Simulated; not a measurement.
SrTe (rock salt, Fm-3m) under volume change, the unnamed program at the HSE06 level (PAW), scaled uniformly.

```csv
V (Å³/atom),E − E(relaxed) (meV/atom),P (GPa)
34.155,38.3,3.95
35.281,16.1,2.42
36.407,3.8,1.11
37.533,0.0,0.00
38.659,3.4,-0.96
39.785,13.1,-1.77
40.911,28.0,-2.47
```

**Question.** What does a third-order Birch–Murnaghan fit give for V₀, B₀ and B′?

**Answer.** V₀ = 37.53 Å³/atom, B₀ = 34.3 GPa, B′ = 4.2.

The HSE06 relaxation kept the symmetry of its start. Spin–orbit coupling is left out wherever it is not named.

Potentials: the later of the program's two PAW sets.
